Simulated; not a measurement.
BaBrF:
```xyz
6
Lattice="4.5416 0.0000 0.0000 0.0000 4.5416 0.0000 0.0000 0.0000 7.5982" Properties=species:S:1:pos:R:3 pbc="T T T"
Ba     2.2708     0.0000     1.4482
Ba     0.0000     2.2708     6.1499
Br     2.2708     0.0000     4.9268
Br     0.0000     2.2708     2.6714
F      0.0000     0.0000     0.0000
F      2.2708     2.2708     0.0000
```

This is the PBE-relaxed structure. x, y and z are the axes in which the lattice vectors are written.

### Question
All from DFT-PBE with PAW potentials, unless another level is named. Predict the hole effective mass, band 1 of 2 at the edge.

### Answer
1.6 along x, 5.5 along z (mₑ).

### Question
And the electron effective mass?

### Answer
0.45, 0.45, 0.98 mₑ (principal values).

### Question
Give the weight of the conduction-edge state by species (Voronoi cells).

### Answer
Ba 45 %, Br 36 %, F 19 %.

### Question
And the weight of the valence-edge state by species (Voronoi cells)?

### Answer
Br 93 %, Ba 4 %, F 4 %.

### Question
What about the valence-band maximum?

### Answer
at Γ.

Space group P4/nmm. The workflow started from an entry of the Crystallography Open Database (COD). Whether it is the stable phase at ambient conditions was not checked. The cell was relaxed with PBE under the symmetry of its start; its stability against distortions is not shown here. Spin–orbit coupling is left out wherever it is not named.

Potentials: the later of the program's two PAW sets.

Edges and masses are those of Kohn–Sham bands, whose gap is no quasiparticle gap.
